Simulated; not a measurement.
Settings compared: KCrO3

input.yaml:

```yaml
crystal:
  lattice:
    - [3.71323528, 0.0, 0.0]
    - [0.0, 3.71323528, 0.0]
    - [0.0, 0.0, 3.71323528]
  atoms:
    - { symbol: Cr, position: [0.0, 0.0, 0.0], spin: 0.5 }
    - { symbol: O, position: [0.5, 0.0, 0.0] }
    - { symbol: O, position: [0.0, 0.5, 0.0] }
    - { symbol: O, position: [0.0, 0.0, 0.5] }
    - { symbol: K, position: [0.5, 0.5, 0.5] }
kpoints:
  mp_grid: { grid: [5, 5, 5], shift: [0, 0, 0] }
magnetization:
  spin_polarized: true
scf:
  occupations: { method: fermi_dirac, width: 0.0973 }
hamiltonian:
  pseudopotentials: { kind: paw }
  xc: pbe
basis:
  ecutwfc: 420
output:
  forces: true
  stress: true
  eigenvalues: true
relax:
  max_steps: 40
  cell: {}
```

Launch command:

```bash
dft run input.yaml --threads 1 --pin off --max-ram 2560MiB --backend cpu --events-out ev --progress --plain --runs-dir out
```

Origin of the cell: a known structure type with other elements, at an estimated volume, so it need not be a known compound.

Output of this run (shortened):

```
Pseudopotentials: kind: paw
Pseudopotential: Cr, paw, valence charge 14, recommended cutoff 420 eV (normal), Cr.paw
Pseudopotential: O, paw, valence charge 6, recommended cutoff 420 eV (normal), O.paw
Pseudopotential: K, paw, valence charge 9, recommended cutoff 420 eV (normal), K.paw
Functional definition: PBE
  exchange = pbe_x(kappa = kappa, mu = beta*pi^2/3)
  correlation = pbe_c(beta = beta)
Crystal: 5 atoms, lattice volume = 51.199 Å³
Basis set: ecut = 420 eV, 1021 PW (Γ), exchange–correlation on 50×50×50 points (8 copies of the dense FFT grid, shifted against one another)
Bands: 26, of which v1, the nominal top of the filled ones, is band 21 counted from 1 (20 counted from 0)
Symmetry: 48 space group operations
Space group: Pm-3m (ITA 221), of the structure as read, at distance tolerance 3.7e-5 Å
[… 9 lines left out …]
Initial density: superposition of atomic densities (chi_scale 0.1, normalization cell, long waves kept (reshape's long-wave potential 0.00 eV rms))
Starting moments: Σ|m| = 0.5 μB on 1 of 5 sites
Functional: x = pbe(κ = 0.804, μ = 0.219515), c = pbe(β = 0.066725)
SCF iter   1: F=—  HF=-6620.701788 eV  Δρ=5.57e-2  dr2=7.61e0  dr2_m=5.32e-3  M=0.455 μB ∫|m|=0.466 μB
SCF iter   2: F=—  HF=-6619.527812 eV  Δρ=3.22e-2  dr2=2.69e0  dr2_m=5.50e-3  M=0.485 μB ∫|m|=0.492 μB
SCF iter   3: F=—  HF=-6618.709146 eV  Δρ=1.16e-2  dr2=3.86e-1  dr2_m=3.52e-3  M=0.526 μB ∫|m|=0.530 μB
SCF iter   4: F=—  HF=-6618.583040 eV  Δρ=4.89e-3  dr2=4.33e-2  dr2_m=8.04e-4  M=0.568 μB ∫|m|=0.572 μB
SCF iter   5: F=—  HF=-6618.590062 eV  Δρ=5.37e-3  dr2=6.29e-3  dr2_m=7.00e-3  M=0.650 μB ∫|m|=0.658 μB
[… 4 lines left out …]
SCF iter  10: F=—  HF=-6618.588443 eV  Δρ=9.01e-5  dr2=1.08e-5  dr2_m=1.64e-7  M=0.682 μB ∫|m|=0.695 μB
SCF iter  11: F=—  HF=-6618.588443 eV  Δρ=1.58e-5  dr2=4.61e-7  dr2_m=4.05e-9  M=0.682 μB ∫|m|=0.694 μB
SCF iter  12: F=—  HF=-6618.588443 eV  Δρ=1.24e-5  dr2=2.48e-7  dr2_m=1.94e-9  M=0.682 μB ∫|m|=0.694 μB
SCF iter  13: F=—  HF=-6618.588443 eV  Δρ=1.91e-6  dr2=2.90e-9  dr2_m=3.16e-10  M=0.682 μB ∫|m|=0.694 μB
SCF iter  14: F=-6618.588443 eV  HF=-6618.588443 eV  Δρ=1.77e-6  dr2=5.34e-9  dr2_m=2.74e-11  M=0.682 μB ∫|m|=0.694 μB
relax step   1: F+E_penalty+E_count = -6618.588443 eV  Δ(F+E_penalty+E_count) = +0.000e0 eV  max|allowed force component| = 0.0 eV/Å  Δτ_max = 0.0000 Å  P = +10.485 GPa  Ω = 51.199 Å³  (14 SC […]
relax step   2: F+E_penalty+E_count = -6618.654507 eV  Δ(F+E_penalty+E_count) = -6.606e-2 eV  max|allowed force component| = 0.0 eV/Å  Δτ_max = 0.0000 Å  P = +3.513 GPa  Ω = 52.914 Å³  energy […]
relax step   3: F+E_penalty+E_count = -6618.660978 eV  Δ(F+E_penalty+E_count) = -6.472e-3 eV  max|allowed force component| = 0.0 eV/Å  Δτ_max = 0.0000 Å  P = +0.249 GPa  Ω = 53.823 Å³  energy […]
relax step   4: F+E_penalty+E_count = -6618.660715 eV  Δ(F+E_penalty+E_count) = +2.635e-4 eV  max|allowed force component| = 0.0 eV/Å  Δτ_max = 0.0000 Å  P = +0.001 GPa  Ω = 53.895 Å³  energy […]
relax step   5: F+E_penalty+E_count = -6618.677854 eV  Δ(F+E_penalty+E_count) = -1.714e-2 eV  max|allowed force component| = 0.0 eV/Å  Δτ_max = 0.0000 Å  P = +0.536 GPa  Ω = 53.895 Å³  stress off target by 5.36e-1 GPa […]
relax step   6: F+E_penalty+E_count = -6618.677444 eV  Δ(F+E_penalty+E_count) = +4.105e-4 eV  max|allowed force component| = 0.0 eV/Å  Δτ_max = 0.0000 Å  P = +0.030 GPa  Ω = 54.052 Å³  energy […]
relax step   7: F+E_penalty+E_count = -6618.677769 eV  Δ(F+E_penalty+E_count) = -3.253e-4 eV  max|allowed force component| = 0.0 eV/Å  Δτ_max = 0.0000 Å  P = +0.039 GPa  Ω = 54.052 Å³  stress off target by 3.92e-2 GPa […]
SCF 7 converged in 7 iterations: F = -6618.677769 eV  dr2 = 1.06e-11
basis re-selected at this cell: Δ(F+E_penalty+E_count) = -3.253e-4 eV, ΔP = +0.009 GPa vs the last step (what re-selecting the basis moved, of the pressure what is left beyond the Pulay corre […]
SCF converged after 7 iterations
Magnetization: 0.7144 μB (20.8572 up, 20.1428 down)
Absolute magnetization: 0.7446 μB (∫|ρ↑−ρ↓|, with the PAW one-centre terms)
Spin contamination: 0.0174 ħ² per cell (⟨S²⟩ above its minimum at these occupations)
Per-site moments (μB) at R_I (Å): [(0.584767, 0.779825), (0.004445, 0.779825), (0.004445, 0.779825), (0.004445, 0.779825), (-0.001672, 1.102839)]
Free energy (F): -6618.677769 eV
Harris-Foulkes:  -6618.677769 eV  (|F-HF|=1.00e-11)
Internal energy: -6618.623389 eV  (E = F + TS)
E sigma→0 (E₀):  -6618.650579 eV
Entropy (-TS):   -0.054380 eV (-10.876 meV/atom)
Fermi energy:    9.224683 eV
--- Per-component energies (eV) ---
  E_band       = -323.407064
  E_kinetic    = 1118.794225
  E_local      = -3059.063336  (includes V_loc(G=0)·N_el)
  E_nonlocal   = 229.931382
  E_hartree    = 1188.998836
  E_xc         = -496.343098
  E_vxc        = -625.823356  (∫ρ·V_xc dr)
  E_paw        = -2444.961606  (= ΣΔE_a)
  E_vpaw       = -365.251293  (= ΣTr[D̂ρ^β])
  E_aug_tail   = 0.007774  (compensation charges beyond the density's cutoff)
  E_ewald      = -3155.987566
  E_smearing   = -0.054380  (= −TS)
  Σ components = -6618.677769   (vs F -6618.677769, Δ=0.00e0)
--- Forces (eV/Å), atoms counted from 1 ---
  atom   1  Cr    -0.000000     0.000000     0.000000
  atom   2  O     -0.000000     0.000000     0.000000
  atom   3  O      0.000000    -0.000000    -0.000000
  atom   4  O      0.000000    -0.000000     0.000000
  atom   5  K     -0.000000     0.000000     0.000000
  max |Σ_I F_I| component: 0.0 eV/Å
--- Stress (GPa, compression-positive) ---
        0.039221      -0.000000      -0.000000
       -0.000000       0.039221       0.000000
       -0.000000       0.000000       0.039221
  P = ⅓ Tr σ = 0.0392 GPa (0.392 kbar)
--- Relaxed structure (5 steps of the walk, 5 accepted, 2 SCFs on fresh bases) ---
  F+E_penalty+E_count = -6618.677769 eV   max|allowed force component| = 0.0 eV/Å   (the final SCF, on the basis selected at the relaxed cell)
  cell:  # Å, volume = 54.0517 Å³
    - [3.780969, 0.0, 0.0]
    - [0.0, 3.780969, 0.0]
    - [0.0, 0.0, 3.780969]
  atoms:
    - { symbol: Cr, position: [0.0, 0.0, 0.0] }
    - { symbol: O, position: [0.5, 0.0, 0.0] }
    - { symbol: O, position: [0.0, 0.5, 0.0] }
    - { symbol: O, position: [0.0, 0.0, 0.5] }
    - { symbol: K, position: [0.5, 0.5, 0.5] }
```

The same input was run again with these changes:

1. `hamiltonian.xc` pbe → revpbe
2. `scf.lower_state_search` default → standard
3. `accuracy` default → medium; `hamiltonian.dispersion` default → d3bjatm
4. `scf.occupations` { method: fermi_dirac, width: 0.0973 } → { method: gaussian, width: 2.0 }; `scf.max_iter` default → 100

```
 run        end  SCF iterations  volume (Å³/atom)  max force component (eV/Å)  moment (μB)  ΔE(σ→0) (meV/atom)
base  converged              67             10.81                       0.000         0.71                   0
   1  converged              75             11.08                       0.000         0.73                   –
   2  converged              79             10.81                       0.000         0.71                0.00
   3  converged              63             10.64                       0.000         0.71                   –
   4  converged              88             11.59                       0.000         0.00               13.11
```

Energies are compared only where functional, datasets, charge and starting cell are the same.


Not properties of the system: run 4 (a smearing of electronvolts).

Caveats of the base run: one start, so the magnetic state may not be the lowest; the k mesh is coarse if the cell is a metal; the relaxation held the start's symmetry, so the end may be a saddle point.

Run 1: forces of this functional can be a tenth off on datasets made under PBE.
Run 2: the end state was compared with a single point and may differ.
Run 4: a starting moment was lost; no moments, though an odd count or open d shells may carry them; wide smearing.

Time of the base run: 18 s on 1 thread of Arm Neoverse V2, with other jobs on the host, peak memory 0.32 GiB, from the program's own first density.
